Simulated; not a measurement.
ZnGeP$_{2}$ (chalcopyrite)

```yaml
crystal:
  lattice:
    - [-2.71210, 2.71210, 5.35473]
    - [2.71210, -2.71210, 5.35473]
    - [2.71210, 2.71210, -5.35473]
  atoms:
    - { symbol: Zn, position: [0.75000, 0.25000, 0.50000] }
    - { symbol: Zn, position: [0.00000, 0.00000, 0.00000] }
    - { symbol: Ge, position: [0.25000, 0.75000, 0.50000] }
    - { symbol: Ge, position: [0.50000, 0.50000, 0.00000] }
    - { symbol: P, position: [0.12667, 0.12500, 0.50167] }
    - { symbol: P, position: [0.62333, 0.62500, 0.49833] }
    - { symbol: P, position: [0.37500, 0.87333, 0.99833] }
    - { symbol: P, position: [0.87500, 0.37667, 0.00167] }
```

The slice is a (100) plane (indices of the conventional cell) through the point (0.127, 0.125, 0.502) (fractional), spanned by u = [101] and v = [110] in vectors of this cell: u (5.42 Å) and v (10.71 Å, at 90° to u). It covers one period; positions are fractions (u, v).

Computed with PBEsol (plane waves to 420 eV, PAW, scalar-relativistic). k mesh 9×9×9. Near the nuclei the fields are pseudised (PAW); where an atom keeps semicore shells as valence, they peak there. Relaxed ZnGeP2 has the space group of a phase filed in the COD or a table of measured cells, and wasn't matched to it further. ZnGeP2 was relaxed with its symmetry unable to fall.

Question: Sketch the density of the highest valence band (whole band, smooth part) on this plane as a map.

Answer: 
```
|++==::          ..==|
|--::..            ::|
|        ..----..    |
|      ..::++@@==    |
|      --**  **--    |
|      ==@@++::..    |
|      ..----..      |
|--::            ..::|
|++==..          ::==|
|  --..          ::--|
|++==..          ::==|
|--::            ..::|
|      ..----..      |
|      ==@@++::..    |
|      --**  **--    |
|      ..::++@@==    |
|        ..----..    |
|--::..            ::|
|++==::          ..==|
|  --::          ..--|
```
Scale: ten equal steps from 0.000 (start of ' ') to 0.087 (end of '@'), in the order ' .:-=+*#%@'. Values: density of the highest valence band (whole band, smooth part) in e/Å³. The map has 10 points along u (two characters each, u = 0 at the left) and 20 along v (v = 0 in the bottom row).
